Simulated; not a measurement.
Data:

CdTe:
```cif
data_Cd4Te4
_chemical_formula_sum 'Cd4 Te4'
_space_group_name_H-M_alt 'F-43m'
_space_group_IT_number 216
_space_group_name_Hall 'F -4 2 3'
_cell_length_a 6.48978
_cell_length_b 6.48978
_cell_length_c 6.48978
_cell_angle_alpha 90.000
_cell_angle_beta 90.000
_cell_angle_gamma 90.000
loop_
_atom_site_label
_atom_site_type_symbol
_atom_site_symmetry_multiplicity
_atom_site_Wyckoff_symbol
_atom_site_fract_x
_atom_site_fract_y
_atom_site_fract_z
_atom_site_occupancy
Cd1 Cd 4 a 0.00000 0.00000 0.00000 1
Te1 Te 4 c 0.25000 0.25000 0.25000 1
```
(The calculation used a cell of 2 atoms; values per cell refer to that cell.)

This is the PBEsol-relaxed structure.

**Question.** All from PBEsol in a plane-wave PAW code, unless another level is named. Predict the hole effective mass, band 1 of 3 at the edge.

**Answer.** 0.51 along [100], 2.6 along [110], 1.1 along [111] (mₑ).

**Question.** Give the HSE06 gap on the PBEsol cell.

**Answer.** 1.62 eV.

**Question.** Predict the electron effective mass.

**Answer.** 0.054 mₑ (isotropic).

**Question.** Predict the gap with spin–orbit coupling.

**Answer.** 0.37 eV.

**Question.** And the weight of the conduction-edge state by species (Voronoi cells)?

**Answer.** Cd 67 %, Te 33 %.

**Question.** Next, the valence-band maximum?

**Answer.** at Γ.

The cell was relaxed with PBEsol under the symmetry of its start. Scalar-relativistic: spin–orbit coupling is off unless named, which matters more the heavier the elements.

Potentials: the earlier of the program's two PAW sets. The files were generated under PBE; for other functionals the program regenerates the frozen cores, and for LDA and PBEsol the local potential too.
